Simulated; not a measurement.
A run. Input:

Input:
```yaml
crystal:
  lattice:
    - [2.6524529806, 1.5313944424, 4.8666087467]
    - [-2.6524529806, 1.5313944424, 4.8666087467]
    - [0.0, -3.0627888847, 4.8666087467]
  atoms:
    - { symbol: In, position: [0.0, 0.0, 0.0] }
    - { symbol: In, position: [0.5, 0.5, 0.5] }
    - { symbol: F, position: [0.8822139258, 0.25, 0.6177860742] }
    - { symbol: F, position: [0.1177860742, 0.75, 0.3822139258] }
    - { symbol: F, position: [0.6177860742, 0.8822139258, 0.25] }
    - { symbol: F, position: [0.3822139258, 0.1177860742, 0.75] }
    - { symbol: F, position: [0.25, 0.6177860742, 0.8822139258] }
    - { symbol: F, position: [0.75, 0.3822139258, 0.1177860742] }
kpoints:
  mp_grid: { grid: [6, 6, 6] }
hamiltonian:
  xc: r2scan
  pseudopotentials: { paw: { folder: ./paw }, kind: paw }
scf:
  occupations: { method: gaussian, width: 0.01 }
relax:
  f_tol: 0.01
  max_steps: 60
  cell: { stress_tol: 0.015 }
output: { eigenvalues: true }
```

Output (shortened):

```
Pseudopotential: In, paw, valence charge 13
Pseudopotential: F, paw, valence charge 7
Functional definition: r2SCAN
Crystal: 8 atoms, lattice volume = 118.608 Å³
Basis set: ecut = 500 eV, 2993 PW (Γ), exchange–correlation on 180×180×180 points (64 copies of the dense FFT grid, shifted against one another)
Bands: 42, of which v1, the nominal top of the filled ones, is band 34 counted from 1 (33 counted from 0)
Symmetry: 12 space group operations
Space group: R-3c (ITA 167), of the structure as read, at distance tolerance 4.9e-5 Å
k-points: 32 of 216
SCF 1 converged in 8 iterations: F = -16087.317852 eV  dr2 = 1.64e-8
relax step   1: F+E_penalty+E_count = -16087.31785150 eV  Δ(F+E_penalty+E_count) = +0.000e0 eV  max|allowed force component| = 4.623e-4 eV/Å  Δτ_max = 0.0000 Å  P = -0.016 GPa  Ω = 118.608 Å³  (8 SCF iters, dr2 threshold 1.00e-7 eV, accepted)
Crystal: 8 atoms, lattice volume = 118.564 Å³
SCF 2 converged in 5 iterations: F = -16087.317891 eV  dr2 = 4.98e-10
relax step   2: F+E_penalty+E_count = -16087.31789071 eV  Δ(F+E_penalty+E_count) = -3.921e-5 eV  max|allowed force component| = 9.360e-4 eV/Å  Δτ_max = 0.0005 Å  P = -0.002 GPa  Ω = 118.564 Å³  energy of the carried Pulay correction = +3.427e-5 eV  (5 SCF …
Crystal: 8 atoms, lattice volume = 118.430 Å³
SCF 3 converged in 8 iterations: F = -16087.318007 eV  dr2 = 7.07e-13
relax step   3: F+E_penalty+E_count = -16087.31800662 eV  Δ(F+E_penalty+E_count) = -1.159e-4 eV  max|allowed force component| = 4.013e-4 eV/Å  Δτ_max = 0.0023 Å  P = +0.008 GPa  Ω = 118.430 Å³  energy of the carried Pulay correction = +1.404e-4 eV  (8 SCF iters, accepted)
Crystal: 8 atoms, lattice volume = 118.430 Å³
SCF 4 converged in 4 iterations: F = -16087.317849 eV  dr2 = 6.85e-12
relax step   4: F+E_penalty+E_count = -16087.31784916 eV  Δ(F+E_penalty+E_count) = +1.575e-4 eV  max|allowed force component| = 4.140e-4 eV/Å  Δτ_max = 0.0000 Å  P = +0.009 GPa  Ω = 118.430 Å³  stress off target by 1.57e-2 GPa  SCF on the basis re-selected at …
Crystal: 8 atoms, lattice volume = 118.405 Å³
SCF 5 converged in 5 iterations: F = -16087.317871 eV  dr2 = 2.87e-10
relax step   5: F+E_penalty+E_count = -16087.31787083 eV  Δ(F+E_penalty+E_count) = -2.168e-5 eV  max|allowed force component| = 1.929e-4 eV/Å  Δτ_max = 0.0005 Å  P = +0.005 GPa  Ω = 118.405 Å³  energy of the carried Pulay correction = +2.030e-5 eV  (5 SCF …
Crystal: 8 atoms, lattice volume = 118.405 Å³
SCF 6 converged in 4 iterations: F = -16087.317861 eV  dr2 = 1.54e-12
relax step   6: F+E_penalty+E_count = -16087.31786126 eV  Δ(F+E_penalty+E_count) = +9.571e-6 eV  max|allowed force component| = 1.913e-4 eV/Å  Δτ_max = 0.0000 Å  P = +0.005 GPa  Ω = 118.405 Å³  stress off target by 7.41e-3 GPa  SCF on the basis re-selected at …
SCF converged after 4 iterations
Stability not checked: this state was not tested for a lower state beside it, because too few of the mixer's solves of this state at the end of the SCF gave a …
Free energy (F): -16087.317861 eV
Harris-Foulkes:  -16087.317861 eV  (|F-HF|=5.46e-12)
Internal energy: -16087.317861 eV  (E = F + TS)
E sigma→0 (E₀):  -16087.317861 eV
Fermi energy:    3.293784 eV
--- Per-component energies (eV) ---
  E_band       = -457.914082
  E_kinetic    = 1633.425845
  E_local      = -6396.066396  (includes V_loc(G=0)·N_el)
  E_nonlocal   = 1183.805925
  E_hartree    = 2482.112656
  E_xc         = -712.817208
  E_vxc        = -850.013425  (∫ρ·V_xc dr)
  E_paw        = -9732.346246  (= ΣΔE_a)
  E_vpaw       = -1054.903743  (= ΣTr[D̂ρ^β])
  E_aug_tail   = 0.001322  (compensation charges beyond the density's cutoff)
  E_vtau       = 61.611057  (kinetic-family band-sum trace: ∫τ·v_τ [+ j·A + Jᵃ·Aᵃ] dr)
  E_ewald      = -4547.176508
  E_core_change = 1.742749  (= ΣΔE_core)
  E_smearing   =  0.000000  (= −TS)
  E_closure    =  0.000000  (closes the sum)
  Σ components = -16087.317861   (vs F -16087.317861, Δ=0.00e0)
--- Forces (eV/Å), atoms counted from 1 ---
  atom   1  In     0.00000000     0.00000000     0.00000000
  atom   2  In     0.00000000     0.00000000     0.00000000
  atom   3  F      0.00009567     0.00016571     0.00000000
  atom   4  F     -0.00009567    -0.00016571     0.00000000
  atom   5  F     -0.00019135     0.00000000     0.00000000
  atom   6  F      0.00019135     0.00000000     0.00000000
  atom   7  F      0.00009567    -0.00016571     0.00000000
  atom   8  F     -0.00009567     0.00016571     0.00000000
  max |Σ_I F_I| component: 1.45e-19 eV/Å
--- Stress (GPa, compression-positive) ---
        0.003749       0.000000       0.000000
        0.000000       0.003749       0.000000
        0.000000       0.000000       0.007406
  P = ⅓ Tr σ = 0.0050 GPa (0.050 kbar)
--- Band table (eV; the first three rows and the last of 32) ---
  k-point 0: bands = ["-20.6936", "-20.2914", "-20.2914", "-20.1777", "-20.1154", "-20.1154", "-10.3846", "-10.3846", "-9.8982", "-9.8982", "-9.8741", "-9.7355", "-9.7342", "-9.7342", "-9.1985", "-9.1985", "-4.2126", "-2.2461", "-2.2461", "-1.9692", …
  k-point 1: bands = ["-20.6554", "-20.2854", "-20.2832", "-20.1870", "-20.1494", "-20.1303", "-10.3163", "-10.3157", "-9.8872", "-9.8863", "-9.8636", "-9.7449", "-9.7441", "-9.7435", "-9.2951", "-9.2922", "-4.1146", "-2.4121", "-2.0645", "-1.8839", …
  k-point 2: bands = ["-20.5514", "-20.2878", "-20.2610", "-20.2364", "-20.1975", "-20.1680", "-10.1234", "-10.1230", "-9.8571", "-9.8545", "-9.8357", "-9.7744", "-9.7716", "-9.7663", "-9.5406", "-9.5347", "-3.8239", "-2.8526", "-1.6135", "-1.5871", …
  k-point 31: bands = ["-20.4432", "-20.4432", "-20.2055", "-20.2055", "-20.2055", "-20.2055", "-9.8499", "-9.8499", "-9.8499", "-9.8499", "-9.8101", "-9.8101", "-9.8101", "-9.8101", "-9.8030", "-9.8030", "-3.2032", "-3.2032", "-1.0804", "-1.0804", "-1.0804", …
--- Relaxed structure (4 steps of the walk, 4 accepted, 2 SCFs on fresh bases) ---
  F+E_penalty+E_count = -16087.31786126 eV   max|allowed force component| = 1.913e-4 eV/Å   (the final SCF, on the basis selected at the relaxed cell)
  cell:  # Å, volume = 118.4049 Å³
    - [2.6498112098915247, 1.5298692153492313, 4.867984766936414]
    - [-2.6498112098915247, 1.5298692153492313, 4.867984766936414]
    - [0.0, -3.0597384306484483, 4.867984766952132]
  atoms:
    - { symbol: In, position: [0.0, 0.0, 0.0] }
    - { symbol: In, position: [0.5, 0.5, 0.5] }
    - { symbol: F, position: [0.8828441992996385, 0.25000000000000006, 0.6171558007003616] }
    - { symbol: F, position: [0.11715580070036169, 0.7500000000000001, 0.3828441992996384] }
    - { symbol: F, position: [0.6171558007003616, 0.8828441992996385, 0.24999999999999983] }
    - { symbol: F, position: [0.3828441992996384, 0.11715580070036152, 0.75] }
    - { symbol: F, position: [0.2500000000000002, 0.6171558007003618, 0.8828441992996385] }
    - { symbol: F, position: [0.75, 0.3828441992996384, 0.11715580070036158] }
```

Cost: around 90 core-seconds (rough) on shared cores.

The workflow started from a Materials Project entry (that database holds measured and hypothetical structures alike); the Crystallography Open Database files this formula in space group No. 167, but the cells were not matched. Its standing as an ambient phase is unchecked. Symmetry was held in the r²SCAN relaxation; whether a distortion lowers the energy is not shown. Scalar-relativistic: spin–orbit coupling is off unless named, which matters more the heavier the elements.

Potentials: the earlier of the program's two PAW sets. The files were generated under PBE; for other functionals the program regenerates the frozen cores, and for LDA and PBEsol the local potential too.

The program is a plane-wave DFT code.
